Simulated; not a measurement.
According to r²SCAN in a plane-wave PAW code, Ti2AlC in the hexagonal phase (P6_3/mmc; Ti on 4f, Al on 2d, C on 2a) relaxes to a = 3.055 Å, c = 13.711 Å. C has 6 nearest neighbours from 2.10 Å (octahedral). Its formation energy from the elements is -0.79 eV/atom, with no fitted shifts.

Electronic character: metallic (no gap).

The bulk modulus is 146 GPa. The relaxed-ion elastic constants in GPa are C11 = 322, C12 = 65.2, C13 = 63.2, C33 = 292, C44 = 120. The elastic constants imply a Debye temperature near 754 K. The highest mode at Γ lies at 649 cm⁻¹. Bader charges are Ti +1.45, Al -0.83, C -2.06 e.

The workflow started from a Materials Project entry (that database holds measured and hypothetical structures alike); the Crystallography Open Database copy checked does not list it. Whether it is the stable phase at ambient conditions was not checked. The cell was relaxed with r²SCAN under the symmetry of its start; of distortions, only those at the zone centre were tested. The run is not spin-polarised. As this level gives no gap, shear constants depend on the k-mesh and smearing (Fermi–Dirac, 0.1 eV here). As this level gives no gap, phonon frequencies hold no LO–TO term and depend on the k-mesh and smearing (Fermi–Dirac, 0.1 eV here). The references are the lowest solids computed at this level, not always the standard phases.

Potentials: the earlier of the program's two PAW sets. The files were generated under PBE; for other functionals the program regenerates the frozen cores, and for LDA and PBEsol the local potential too.
